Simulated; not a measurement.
Input:

Input:
```yaml
crystal:
  lattice:
    - [0.0, 1.7144797075, 1.7144797075]
    - [1.7144797075, 0.0, 1.7144797075]
    - [1.7144797075, 1.7144797075, 0.0]
  atoms:
    - { symbol: Mn, position: [0.0, 0.0, 0.0] }
kpoints:
  mp_grid: { grid: [43, 43, 43] }
hamiltonian:
  xc: lda
  pseudopotentials: { kind: paw }
scf:
  occupations: { method: fermi_dirac, width: 0.1 }
elastic: { mode: relaxed_ion, stencil: two_point, amplitude: 0.005, f_tol: 0.0005 }
```

Output (shortened):

```
Pseudopotential: Mn, paw, valence charge 15
Functional definition: SPW92
Crystal: 1 atoms, lattice volume = 10.079 Å³
Basis set: ecut = 420 eV, 181 PW (Γ)
Bands: 12, of which v1, the nominal top of the filled ones, is band 8 counted from 1 (7 counted from 0)
Symmetry: 48 space group operations
Space group: Fm-3m (ITA 225), of the structure as read, at distance tolerance 2.2e-5 Å
k-points: 2024 of 79507
SCF iter   1: F=—  HF=-3841.323735 eV  |F-HF|=—  |Δ(HF+E_count)|=         —  Δρ=2.11e-2  dr2=2.16e-2  ethr=1.77e-3  ⟨swp⟩=4.3  Hψ=118604  notcnv=0
preconditioner: auto → none
SCF iter   2: F=—  HF=-3841.321211 eV  |F-HF|=—  |Δ(HF+E_count)|=   2.52e-3  Δρ=1.13e-2  dr2=8.68e-3  ethr=1.44e-4  ⟨swp⟩=2.9  Hψ=63325  notcnv=0
SCF iter   3: F=—  HF=-3841.318595 eV  |F-HF|=—  |Δ(HF+E_count)|=   2.62e-3  Δρ=3.53e-3  dr2=3.43e-4  ethr=5.78e-5  ⟨swp⟩=2.6  Hψ=43995  notcnv=0
SCF iter   4: F=—  HF=-3841.318568 eV  |F-HF|=—  |Δ(HF+E_count)|=   2.75e-5  Δρ=4.32e-4  dr2=7.32e-6  ethr=2.29e-6  ⟨swp⟩=1.0  Hψ=24344  notcnv=0
SCF iter   5: F=—  HF=-3841.318566 eV  |F-HF|=—  |Δ(HF+E_count)|=   1.95e-6  Δρ=3.75e-5  dr2=6.78e-8  ethr=4.88e-8  ⟨swp⟩=2.2  Hψ=36839  notcnv=0
SCF iter   6: F=—  HF=-3841.318565 eV  |F-HF|=—  |Δ(HF+E_count)|=   3.62e-7  Δρ=2.13e-6  dr2=1.95e-10  ethr=4.52e-10  ⟨swp⟩=2.2  Hψ=31905  notcnv=0
SCF iter   7: F=—  HF=-3841.318565 eV  |F-HF|=—  |Δ(HF+E_count)|=  2.23e-11  Δρ=1.91e-7  dr2=2.54e-12  ethr=1.30e-12  ⟨swp⟩=1.9  Hψ=33511  notcnv=0
SCF iter   8: F=-3841.318565 eV  HF=-3841.318565 eV  |F-HF|=4.55e-13  |Δ(HF+E_count)|=    0.00e0  Δρ=1.34e-8  dr2=3.73e-15  ethr=1.00e-12  ⟨swp⟩=4.9  Hψ=89353  notcnv=0
SCF 1 converged in 8 iterations: F = -3841.318565 eV  dr2 = 3.73e-15
Crystal: 1 atoms, lattice volume = 10.029 Å³
Symmetry: 16 space group operations
k-points: 5566 of 79507
iter 1 solved again at ethr=5.66e-7 eV; its pass at ethr=3.10e-3 eV (dr2=8.50e-5 eV) is discarded
SCF iter   1: F=—  HF=-3841.318113 eV  |F-HF|=—  |Δ(HF+E_count)|=         —  Δρ=1.18e-3  dr2=8.25e-5  ethr=5.66e-7  ⟨swp⟩=2.5  Hψ=435003  notcnv=0
preconditioner: auto → none
SCF iter   2: F=—  HF=-3841.318103 eV  |F-HF|=—  |Δ(HF+E_count)|=   1.01e-5  Δρ=8.15e-4  dr2=3.42e-5  ethr=5.50e-7  ⟨swp⟩=2.9  Hψ=117545  notcnv=0
SCF iter   3: F=—  HF=-3841.318092 eV  |F-HF|=—  |Δ(HF+E_count)|=   1.10e-5  Δρ=2.34e-4  dr2=1.22e-6  ethr=2.28e-7  ⟨swp⟩=2.6  Hψ=96807  notcnv=0
SCF iter   4: F=—  HF=-3841.318091 eV  |F-HF|=—  |Δ(HF+E_count)|=   1.71e-6  Δρ=5.05e-5  dr2=1.49e-7  ethr=8.11e-9  ⟨swp⟩=2.0  Hψ=109169  notcnv=0
SCF iter   5: F=—  HF=-3841.318091 eV  |F-HF|=—  |Δ(HF+E_count)|=   1.50e-8  Δρ=1.08e-5  dr2=3.54e-9  ethr=9.95e-10  ⟨swp⟩=2.2  Hψ=82576  notcnv=0
SCF iter   6: F=—  HF=-3841.318091 eV  |F-HF|=—  |Δ(HF+E_count)|=   1.42e-9  Δρ=1.05e-6  dr2=2.98e-11  ethr=2.36e-11  ⟨swp⟩=2.3  Hψ=107869  notcnv=0
SCF iter   7: F=—  HF=-3841.318091 eV  |F-HF|=—  |Δ(HF+E_count)|=  1.64e-11  Δρ=2.18e-7  dr2=1.15e-12  ethr=1.99e-13 (applied; sched 1.00e-12)  ⟨swp⟩=2.7  Hψ=113280  notcnv=0
SCF iter   8: F=-3841.318091 eV  HF=-3841.318091 eV  |F-HF|=4.55e-13  |Δ(HF+E_count)|=  1.82e-12  Δρ=4.55e-9  dr2=1.45e-15  ethr=1.00e-12  ⟨swp⟩=4.6  Hψ=222815  notcnv=0
SCF 2 converged in 8 iterations: F = -3841.318091 eV  dr2 = 1.45e-15
Crystal: 1 atoms, lattice volume = 10.130 Å³
iter 1 solved again at ethr=1.08e-10 eV; its pass at ethr=3.10e-3 eV (dr2=1.62e-8 eV) is discarded
SCF iter   1: F=—  HF=-3841.318328 eV  |F-HF|=—  |Δ(HF+E_count)|=         —  Δρ=2.11e-5  dr2=1.60e-8  ethr=1.08e-10  ⟨swp⟩=2.7  Hψ=433005  notcnv=0
preconditioner: auto → none
SCF iter   2: F=—  HF=-3841.318328 eV  |F-HF|=—  |Δ(HF+E_count)|=   2.19e-9  Δρ=8.71e-6  dr2=2.90e-9  ethr=1.07e-10  ⟨swp⟩=2.6  Hψ=98159  notcnv=0
SCF iter   3: F=—  HF=-3841.318328 eV  |F-HF|=—  |Δ(HF+E_count)|=  8.96e-11  Δρ=5.74e-6  dr2=1.42e-9  ethr=1.94e-11  ⟨swp⟩=2.6  Hψ=112218  notcnv=0
SCF iter   4: F=—  HF=-3841.318328 eV  |F-HF|=—  |Δ(HF+E_count)|=  1.03e-10  Δρ=1.33e-6  dr2=3.65e-11  ethr=9.45e-12  ⟨swp⟩=2.5  Hψ=90166  notcnv=0
SCF iter   5: F=—  HF=-3841.318328 eV  |F-HF|=—  |Δ(HF+E_count)|=  4.41e-11  Δρ=3.11e-7  dr2=5.97e-12  ethr=2.43e-13 (applied; sched 1.00e-12)  ⟨swp⟩=2.4  Hψ=102191  notcnv=0
SCF iter   6: F=-3841.318328 eV  HF=-3841.318328 eV  |F-HF|=0.00e0  |Δ(HF+E_count)|=  2.73e-12  Δρ=1.17e-8  dr2=3.64e-15  ethr=1.00e-12  ⟨swp⟩=3.6  Hψ=252399  notcnv=0
SCF 3 converged in 6 iterations: F = -3841.318328 eV  dr2 = 3.64e-15
Crystal: 1 atoms, lattice volume = 10.079 Å³
Symmetry: 8 space group operations
k-points: 10648 of 79507
iter 1 solved again at ethr=1.94e-7 eV; its pass at ethr=3.10e-3 eV (dr2=2.91e-5 eV) is discarded
SCF iter   1: F=—  HF=-3841.318425 eV  |F-HF|=—  |Δ(HF+E_count)|=         —  Δρ=8.27e-4  dr2=3.76e-5  ethr=1.94e-7  ⟨swp⟩=2.3  Hψ=811018  notcnv=0
preconditioner: auto → none
SCF iter   2: F=—  HF=-3841.318415 eV  |F-HF|=—  |Δ(HF+E_count)|=   1.02e-5  Δρ=2.48e-4  dr2=2.55e-6  ethr=1.94e-7  ⟨swp⟩=1.5  Hψ=144645  notcnv=0
SCF iter   3: F=—  HF=-3841.318411 eV  |F-HF|=—  |Δ(HF+E_count)|=   3.99e-6  Δρ=5.84e-5  dr2=1.20e-7  ethr=1.70e-8  ⟨swp⟩=1.4  Hψ=145366  notcnv=0
SCF iter   4: F=—  HF=-3841.318411 eV  |F-HF|=—  |Δ(HF+E_count)|=   3.85e-8  Δρ=1.86e-5  dr2=2.09e-8  ethr=8.01e-10  ⟨swp⟩=2.4  Hψ=191279  notcnv=0
SCF iter   5: F=—  HF=-3841.318411 eV  |F-HF|=—  |Δ(HF+E_count)|=   5.69e-9  Δρ=3.86e-6  dr2=2.96e-10  ethr=1.39e-10  ⟨swp⟩=2.6  Hψ=194523  notcnv=0
SCF iter   6: F=—  HF=-3841.318411 eV  |F-HF|=—  |Δ(HF+E_count)|=  3.35e-10  Δρ=9.95e-7  dr2=2.15e-11  ethr=1.97e-12  ⟨swp⟩=2.5  Hψ=210300  notcnv=0
SCF iter   7: F=—  HF=-3841.318411 eV  |F-HF|=—  |Δ(HF+E_count)|=    0.00e0  Δρ=7.96e-8  dr2=1.96e-13  ethr=1.44e-13 (applied; sched 1.00e-12)  ⟨swp⟩=2.3  Hψ=180796  notcnv=0
SCF iter   8: F=-3841.318411 eV  HF=-3841.318411 eV  |F-HF|=4.55e-13  |Δ(HF+E_count)|=  4.55e-13  Δρ=1.50e-8  dr2=6.19e-15  ethr=1.00e-12  ⟨swp⟩=4.2  Hψ=415871  notcnv=0
SCF 4 converged in 8 iterations: F = -3841.318411 eV  dr2 = 6.19e-15
Crystal: 1 atoms, lattice volume = 10.079 Å³
iter 1 solved again at ethr=2.39e-11 eV; its pass at ethr=3.10e-3 eV (dr2=3.58e-9 eV) is discarded
SCF iter   1: F=—  HF=-3841.318411 eV  |F-HF|=—  |Δ(HF+E_count)|=         —  Δρ=1.11e-5  dr2=3.38e-9  ethr=2.39e-11  ⟨swp⟩=2.7  Hψ=838721  notcnv=0
preconditioner: auto → none
SCF iter   2: F=—  HF=-3841.318411 eV  |F-HF|=—  |Δ(HF+E_count)|=  1.67e-10  Δρ=5.17e-6  dr2=8.54e-10  ethr=2.25e-11  ⟨swp⟩=2.4  Hψ=179392  notcnv=0
SCF iter   3: F=—  HF=-3841.318411 eV  |F-HF|=—  |Δ(HF+E_count)|=  2.46e-11  Δρ=3.31e-6  dr2=5.54e-10  ethr=5.69e-12  ⟨swp⟩=2.2  Hψ=212318  notcnv=0
SCF iter   4: F=—  HF=-3841.318411 eV  |F-HF|=—  |Δ(HF+E_count)|=  5.55e-11  Δρ=2.90e-7  dr2=3.45e-12  ethr=3.69e-12  ⟨swp⟩=2.4  Hψ=168674  notcnv=0
SCF iter   5: F=—  HF=-3841.318411 eV  |F-HF|=—  |Δ(HF+E_count)|=  1.36e-12  Δρ=1.59e-7  dr2=1.33e-12  ethr=2.30e-14 (applied; sched 1.00e-12)  ⟨swp⟩=1.4  Hψ=138369  notcnv=0
SCF iter   6: F=-3841.318411 eV  HF=-3841.318411 eV  |F-HF|=9.09e-13  |Δ(HF+E_count)|=  9.09e-13  Δρ=4.59e-9  dr2=6.62e-16  ethr=1.00e-12  ⟨swp⟩=3.4  Hψ=473546  notcnv=0
SCF 5 converged in 6 iterations: F = -3841.318411 eV  dr2 = 6.62e-16
SCF converged after 8 iterations
Free energy (F): -3841.318565 eV
Harris-Foulkes:  -3841.318565 eV  (|F-HF|=4.55e-13)
Internal energy: -3841.272681 eV  (E = F + TS)
E sigma→0 (E₀):  -3841.295623 eV
Entropy (-TS):   -0.045884 eV (-45.884 meV/atom)
Fermi energy:    21.513518 eV
--- Per-component energies (eV) ---
  E_band       = -137.303425
  E_kinetic    = 311.028471
  E_local      = -1498.250635  (includes V_loc(G=0)·N_el)
  E_nonlocal   = 240.645799
  E_hartree    = 625.731266
  E_xc         = -116.194707
  E_vxc        = -149.597045  (∫ρ·V_xc dr)
  E_paw        = -1238.567940  (= ΣΔE_a)
  E_vpaw       = -292.592539  (= ΣTr[D̂ρ^β])
  E_aug_tail   = -0.000009  (compensation charges beyond the density's cutoff)
  E_ewald      = -2166.048880
  E_core_change = 0.383953  (= ΣΔE_core)
  E_smearing   = -0.045884  (= −TS)
  E_closure    = 0.000000  (closes the sum)
  Σ components = -3841.318565   (vs F -3841.318565, Δ=0.00e0)
  [band-id]    e_kinetic+e_local+e_nonlocal+2·e_hartree+e_vxc+e_vpaw+e_augmentation_tail = -137.303427   (vs E_band -137.303425, Δ=-1.62e-6)
--- Forces (eV/Å), atoms counted from 1 ---
  atom   1  Mn     0.00000000     0.00000000     0.00000000
  max |Σ_I F_I| component: 0.0 eV/Å
--- Stress (GPa, compression-positive) ---
        0.368918       0.000000       0.000000
        0.000000       0.368918       0.000000
        0.000000       0.000000       0.368918
  P = ⅓ Tr σ = 0.3689 GPa (3.689 kbar)
--- Band table (eV; the first three rows and the last of 2024) ---
  k-point 0: bands = ["-57.1345", "-25.6746", "-25.6746", "-25.6746", "12.9435", "20.2567", "20.2567", "20.2567", "22.1006", "22.1006", "43.3983", "49.4403"]
  k-point 1: bands = ["-57.1334", "-25.6799", "-25.6753", "-25.6753", "12.9680", "20.2456", "20.2650", "20.2650", "22.0960", "22.0960", "43.4033", "49.1670"]
  k-point 2: bands = ["-57.1301", "-25.6958", "-25.6773", "-25.6773", "13.0410", "20.2130", "20.2892", "20.2892", "22.0829", "22.0829", "43.4128", "48.4900"]
  k-point 2023: bands = ["-56.8562", "-26.3071", "-26.2884", "-26.0269", "17.6674", "19.0565", "19.2360", "21.8753", "23.7793", "31.8545", "32.1058", "34.3591"]
--- Elastic constants: 2 strain directions × 2 members + reference (group order 48) ---
  dense FFT box of the reference and of every strained cell: 18×18×18
  strains applied: 11, 23; error gains: componentwise 1.00 (the most a stress slope's error grows in a printed constant), spectral 1.73 (1 for all six strains …
  C = ∂σ_k/∂η_j (tension-positive GPa; Voigt order 11 22 33 23 13 12):
       453.303    269.840    269.840      0.000      0.000      0.000
       269.840    453.303    269.840      0.000      0.000      0.000
       269.840    269.840    453.303      0.000      0.000      0.000
         0.000      0.000      0.000    197.075      0.000      0.000
         0.000      0.000      0.000      0.000    197.075      0.000
         0.000      0.000      0.000      0.000      0.000    197.075
  reference stress σ⁰ (GPa):     -0.369     -0.369     -0.369      0.000      0.000      0.000
  C* (energy form; C + prestress term) asymmetry max|C*_kj − C*_jk| = 1.137e-13 GPa — a small one proves nothing (zero by symmetry where the batch's group is …
  moduli (Voigt/Reuss/Hill, GPa): K = 330.99/330.99/330.99   G = 154.94/135.04/144.99   E = 379.55   ν = 0.309
  mechanically stable: yes (min eigenvalue of sym C = 183.46 GPa)
  where every solve meets its electron count the energy-path curvature estimates C_jj along a normal strain and C_jj − ¼(σ⁰_aa + σ⁰_bb) along a shear (ab), of …
  strain η (Voigt 11):  stress-route row diagonal C_11 = 453.30 GPa, energy-path curvature d²(F+E_count+ΔE)/dδ²/Ω₀ = 453.33 GPa
         δ    σ_11 (GPa)             F (eV)   n_scf  n_hpsi   n_pw
    -5.000e-3      -2.6605       -3841.3180906       8  1372450    205   relax 0 steps, max|allowed force component| 0.00e0 eV/Å
     5.000e-3       1.8726       -3841.3183277       6  1175378    206   relax 0 steps, max|allowed force component| 0.00e0 eV/Å
  strain η (Voigt 23):  stress-route row diagonal C_44 = 197.08 GPa, energy-path curvature d²(F+E_count+ΔE)/dδ²/Ω₀ = 197.27 GPa
         δ    σ_23 (GPa)             F (eV)   n_scf  n_hpsi   n_pw
    -5.000e-3      -0.9854       -3841.3184105       8  2460758    206   relax 0 steps, max|allowed force component| 0.00e0 eV/Å
     5.000e-3       0.9854       -3841.3184105       6  2178038    206   relax 0 steps, max|allowed force component| 0.00e0 eV/Å
```

Cost: about 7 core-minutes (a rough figure) on shared cores.

This is a known high-temperature phase of the composition, computed here at zero pressure and temperature. The cell was relaxed with LDA under the symmetry of its start; whether a distortion lowers the energy is not shown. The run is not spin-polarised. As this level gives no gap, shear constants depend on the k-mesh and smearing (Fermi–Dirac, 0.1 eV here). On the denser mesh and wider smearing of the elastic run this cell carries a stress of 0.4 GPa.

Potentials: the later of the program's two PAW sets.

The program is a plane-wave DFT code.
